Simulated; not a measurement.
Method: DFT PBE, scalar-relativistic, plane waves, PAW. Settings: cutoff 420 eV, Γ-centred meshes spaced at most about 0.3 Å⁻¹, and about 0.25 Å⁻¹ or finer for metals (2π included), Gaussian smearing. No spin polarisation.

All energies are static (0 K, no zero-point motion).

Two relaxed structures of Y2GeS:

A.

```
Y Ge S
1.0
     3.96533    0.00000    0.00000
    -1.98267    3.43408    0.00000
     0.00000    0.00000    7.00843
Y Ge S
2 1 1
Direct
  0.33333 0.66667 0.24451
  0.66667 0.33333 0.75549
  0.00000 0.00000 0.00000
  0.00000 0.00000 0.50000
```

B.

```
Y Ge S
1.0
     3.38550    0.00000    0.00000
     0.00000    3.38550    0.00000
     0.00000    0.00000    7.45167
Y Ge S
2 1 1
Direct
  0.50000 0.50000 0.26119
  0.50000 0.50000 0.73881
  0.00000 0.00000 0.00000
  0.00000 0.00000 0.50000
```

Problem. Which would you expect to be lower, and how large is the difference?

Solution. A is lower, by 145 meV/atom. A has space group P-3m1 (No. 164), 23.9 Å³/atom and no gap on its mesh; B has space group P4/mmm (No. 123), 21.4 Å³/atom and no gap. Counting Ge or S atoms around Y (for each partner element, those within 1.25 times its shortest distance or 1.15 times the sum of covalent radii, where it is the nearest in units of that sum or under 1.3), A has Y 6 and B has Y 8. The lower one is the more open, so pressure narrows the difference. Both come from invented guesses. Shaken at random and relaxed again, A came back.

Cells without such a test can be saddle points.
